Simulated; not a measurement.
LiTaO3 (LiNbO3 type, space group R3c)

```yaml
crystal:
  lattice:
    - [2.59590, 1.49875, 4.64067]
    - [-2.59590, 1.49875, 4.64067]
    - [0.00000, -2.99749, 4.64067]
  atoms:
    - { symbol: Li, position: [0.70567, 0.70567, 0.70567] }
    - { symbol: Li, position: [0.20567, 0.20567, 0.20567] }
    - { symbol: Ta, position: [0.98777, 0.98777, 0.98777] }
    - { symbol: Ta, position: [0.48777, 0.48777, 0.48777] }
    - { symbol: O, position: [0.62568, 0.86923, 0.26136] }
    - { symbol: O, position: [0.86923, 0.26136, 0.62568] }
    - { symbol: O, position: [0.26136, 0.62568, 0.86923] }
    - { symbol: O, position: [0.76136, 0.36923, 0.12568] }
    - { symbol: O, position: [0.36923, 0.12568, 0.76136] }
    - { symbol: O, position: [0.12568, 0.76136, 0.36923] }
```

The atoms are displaced by Q × the pattern below (from a DFPT mode at Γ, largest move 1; Q in Å), at fixed cell. It is one choice among 2 degenerate patterns.

| atom | x | y | z |
|---|---|---|---|
| Li1 | -0.476 | -0.879 | 0.000 |
| Li2 | -0.476 | 0.879 | 0.000 |
| Ta3 | 0.032 | 0.043 | 0.000 |
| Ta4 | 0.032 | -0.043 | 0.000 |
| O5 | -0.010 | 0.026 | 0.072 |
| O6 | -0.148 | -0.071 | 0.014 |
| O7 | 0.005 | -0.142 | -0.086 |
| O8 | -0.148 | 0.071 | -0.014 |
| O9 | -0.010 | -0.026 | -0.072 |
| O10 | 0.005 | 0.142 | 0.086 |

Level of theory: PBE (plane waves to 420 eV, PAW, scalar-relativistic). k mesh 8×8×8 (Γ-centred), Fermi-Dirac smearing 0.05 eV. E stands for the smeared free energy. LiTaO3 is run without spin polarisation. LiTaO3 was relaxed with its symmetry unable to fall. Spin-orbit coupling is left out, though Ta is heavy. The zero of ΔE is the undisplaced structure.

```tsv
Q (Å)	ΔE (eV/cell)
-0.280	0.329
-0.187	0.138
-0.093	0.033
0.000	0.000
0.093	0.033
0.187	0.138
0.280	0.329
```

Q: Which DFPT wavenumber at Γ belongs to this mode?
A) 134 cm⁻¹
B) 439 cm⁻¹
C) 348 cm⁻¹
D) 640 cm⁻¹

A: C, 348 cm⁻¹. The curvature of the scan gives 348 cm⁻¹

(A displaced cell: forces are minus the slopes of the energy, force constants its curvatures, and phonons follow from these.)
